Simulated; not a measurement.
A vibration from a frozen displacement in LiNbO$_{3}$

Computed with DFT LDA, scalar-relativistic, plane waves, PAW. The runs took a 420 eV cutoff, a Γ-centred 6×6×6 mesh and Gaussian smearing (0.05 eV). No spin polarisation. Energies are free energies at this smearing, counted from the undisturbed cell; pressure is positive in compression.

The undisturbed cell (relaxed at this level; this form isn't the usual structure):

```yaml
crystal:
  lattice:
    - [2.56203, 1.47919, 4.51843]
    - [-2.56203, 1.47919, 4.51843]
    - [0.00000, -2.95838, 4.51843]
  atoms:
    - { symbol: Li, position: [0.25000, 0.25000, 0.25000] }
    - { symbol: Li, position: [0.75000, 0.75000, 0.75000] }
    - { symbol: Nb, position: [0.00000, 0.00000, 0.00000] }
    - { symbol: Nb, position: [0.50000, 0.50000, 0.50000] }
    - { symbol: O, position: [0.12543, 0.37457, 0.75000] }
    - { symbol: O, position: [0.75000, 0.12543, 0.37457] }
    - { symbol: O, position: [0.37457, 0.75000, 0.12543] }
    - { symbol: O, position: [0.87457, 0.62543, 0.25000] }
    - { symbol: O, position: [0.25000, 0.87457, 0.62543] }
    - { symbol: O, position: [0.62543, 0.25000, 0.87457] }
```

Atom 5 (O) is moved by x along the Cartesian unit vector (0.707, 0.707, 0.000); the cell and all other atoms stay fixed. The cell's volume is 102.74 Å³; the moved atoms weigh 15.999 u together and the others 279.688 u.

```
  x (Å)  ΔE (meV/cell) total force on the moved atoms along the move (eV/Å) pressure (GPa)
-0.2000         212.51                                                2.0245         -0.8799
-0.1500         122.45                                                1.5729         -0.8166
-0.1000          55.78                                                1.0882         -0.6520
-0.0500          14.27                                                0.5650         -0.3752
 0.0000           0.00                                               -0.0022          0.0236
 0.0500          15.32                                               -0.6198          0.5552
 0.1000          62.92                                               -1.2946          1.2291
 0.1500         145.86                                               -2.0343          2.0555
 0.1750         201.63                                               -2.4308          2.5284
 0.2000         267.56                                               -2.8464          3.0424
```

**Question.** What frequency belongs to this motion?

**Answer.** The force constant is k = −dF/dx = 11.848 eV/Å², from the parabola through x = -0.0500, 0 and 0.0500. In every cell the moved atoms swing against the rest, so the mass is μ = m₁m₂/(m₁ + m₂) = 15.133 u, and ν̃ = 521.5 cm⁻¹ × √(|k|/μ) = 461 cm⁻¹. The pattern needn't be a normal mode: ν̃² is then a weighted mean of the squared nonzero frequencies at the zone centre of this cell, taken without macroscopic field, so it lies between the lowest and the highest of them.

**Question.** How far does the harmonic law reach?

**Answer.** At x = -0.200 Å, kx²/2 = 236.97 meV against the computed 212.51 meV (-10.3 %): the well softens in this direction at large amplitude.

Time and hardware: 10 of the runs behind this (LDA single point; inputs of 10 atoms) took 2.7 to 16 s of wall time each (median 11 s), on 2 threads of Intel Xeon 6975P-C (Granite Rapids) or virtual AMD Turin (Zen 5). Launch command: `dft run input.yaml --threads 2 --pin off --max-ram 5120MiB --backend cpu --events-out ev --progress --plain --runs-dir out`. The hosts were shared, and the program was a development build.
